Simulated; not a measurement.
An input:

Input:
```yaml
crystal:
  lattice:
    - [4.3078749187, 0.0, 0.0]
    - [-2.1539374593, 3.7307291159, 0.0]
    - [0.0, 0.0, 7.1247474361]
  atoms:
    - { symbol: Sr, position: [0.3333333333, 0.6666666667, 0.25] }
    - { symbol: Sr, position: [0.6666666667, 0.3333333333, 0.75] }
kpoints:
  mp_grid: { grid: [11, 11, 6] }
hamiltonian:
  xc: r2scan
  pseudopotentials: { paw: { folder: ./paw }, kind: paw }
scf:
  occupations: { method: gaussian, width: 0.1 }
relax:
  f_tol: 0.01
  max_steps: 60
  cell: { stress_tol: 0.004 }
output: { eigenvalues: true }
```

How many symmetry operations and irreducible k-points will the run report?

24 operations, 64 of 726 k-points.

With a cutoff of 500 eV, how many plane waves at Γ?

2899.

It took about 60 core-seconds (a rough figure) on shared server cores.

Space group P6_3/mmc (hcp (Mg type)). The workflow started from a Materials Project entry (that database holds measured and hypothetical structures alike); the Crystallography Open Database files this formula in space group No. 194, but the cells were not matched. It is not the phase usual at ambient conditions (space group No. 225). The r²SCAN relaxation kept the symmetry of its start; whether a distortion lowers the energy is not shown.

Potentials: the earlier of the program's two PAW sets. The files were generated under PBE; for other functionals the program regenerates the frozen cores, and for LDA and PBEsol the local potential too.

The program is a plane-wave DFT code.
